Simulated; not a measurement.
A relaxed structure of TaC is spoiled in several ways and relaxed again each time (noise and exchanges are one random draw each; squeezed and stretched starts keep its symmetry, which their runs cannot lower; pressure is positive under compression). The numbers are results of PBEsol (plane waves to 420 eV, PAW, scalar-relativistic), not measurements.

```cif
data_C4Ta4
_chemical_formula_sum 'C4 Ta4'
_space_group_name_H-M_alt 'Fm-3m'
_space_group_IT_number 225
_space_group_name_Hall '-F 4 2 3'
_cell_length_a 4.44002
_cell_length_b 4.44002
_cell_length_c 4.44002
_cell_angle_alpha 90.000
_cell_angle_beta 90.000
_cell_angle_gamma 90.000
loop_
_atom_site_label
_atom_site_type_symbol
_atom_site_symmetry_multiplicity
_atom_site_Wyckoff_symbol
_atom_site_fract_x
_atom_site_fract_y
_atom_site_fract_z
_atom_site_occupancy
C1 C 4 a 0.00000 0.00000 0.00000 1
Ta1 Ta 4 b 0.50000 0.50000 0.50000 1
```
(The calculation used a cell of 2 atoms; values per cell refer to that cell.)

### Question
One start gave a first pressure of +58 GPa and released 0.21 eV/atom. Which change was it?
A. squeezed uniformly to 80 % of its volume
B. with every coordinate shifted by Gaussian noise of σ = 0.3 Å
C. squeezed uniformly to 88 % of its volume

### Answer
C, squeezed uniformly to 88 % of its volume. All starts:

| change | first pressure (GPa) | first V (Å³/atom) | released (eV/atom) | moves | outcome | final group | E − E(parent) (eV/atom) |
|---|---|---|---|---|---|---|---|
| with every coordinate shifted by Gaussian noise of σ = 0.3 Å | 30 | 10.94 | 0.68 | 7 | returns to the parent | Fm-3m | 0.00 |
| squeezed uniformly to 88 % of its volume | 58 | 9.63 | 0.21 | 6 | returns to the parent | Fm-3m | 0.00 |
| squeezed uniformly to 80 % of its volume | 122 | 8.75 | 0.69 | 9 | returns to the parent | Fm-3m | 0.00 |

First-step values come from each run's starting, coarser k-mesh (9×9×9, 10×10×10). The runs use different k-meshes, so differences are rounded accordingly. No spin polarisation in the result. The relaxed primitive cell holds an odd number of electrons. A magnetic state may lie lower.
